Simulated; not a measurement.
Simulated powder pattern, Cu Kα, λ = 1.54184 Å (kinematic, ideal powder, no thermal factors, no anomalous dispersion; the 30 strongest lines at most, above 1 %, up to 2θ = 90°):

```csv
2θ (°),I/Imax (%)
23.18,11
26.82,100
38.30,77
45.25,5.8
47.38,28
55.28,13
60.73,2.4
62.49,36
69.25,27
74.12,1.8
82.00,8.5
86.65,1.9
88.19,18
```

The pattern belongs to a structure relaxed with r²SCAN in a plane-wave PAW code.

The compound is BaSe.

### Question
Give the crystal system and the lattice parameters.

### Answer
cubic, Fm-3m; a = 6.647 Å.

Symmetry was held in the r²SCAN relaxation; phonons on a q-mesh show no instability. Scalar-relativistic: spin–orbit coupling is off unless named, which matters more the heavier the elements.

Potentials: the later of the program's two PAW sets.
